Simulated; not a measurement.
# Energy landscape near a Mg₃Zn structure

Level of theory: DFT PBE, scalar-relativistic, plane waves, PAW.

Settings: cutoff 420 eV, Γ-centred mesh 12×12×12 on the computed 4-atom cell, Gaussian smearing of 0.10 eV; no spin polarisation.

Reference cell:

```xyz
4
Lattice="-2.1472 2.1472 4.2848 2.1472 -2.1472 4.2848 2.1472 2.1472 -4.2848" Properties=species:S:1:pos:R:3 pbc="T T T"
Mg    0.0000    0.0000    4.2848
Mg    2.1472    0.0000    2.1424
Mg    0.0000    2.1472    2.1424
Zn    0.0000    0.0000    0.0000
```

Each variant moves atoms of this cell by the vectors given, if any (Å), and then applies a symmetric strain (tensor components, Cartesian axes). The reference cell isn't relaxed at this level. Energies are per atom at zero smearing, counted from the lowest variant. Pressure is positive in compression.

1. no strain; moves: Mg2 (0.000, 0.000, 0.225)
2. no strain; moves: Mg1 (0.081, 0.196, 0.075)
3. strain (xx yy zz yz xz xy, %) 2.26 2.26 8.26 0.00 0.00 0.77

```
result  ΔE (meV/atom) P (GPa) largest force (eV/Å)
     A            1.8     2.00                  0.65
     B            3.9     2.04                  0.75
     C            0.0    -2.81                  0.00
```

Q: Which variant gave which result?

A: A is 1, B is 2, C is 3.

Timing: 3 timed runs behind this (PBE single point; inputs of 4 atoms) needed 16 to 77 s of wall time each, on one thread (processor not recorded). Launch command: `dft run input.yaml --threads 1 --pin off --max-ram 1331MiB --backend cpu --events-out ev --progress --plain --runs-dir out`. The program was a development build.
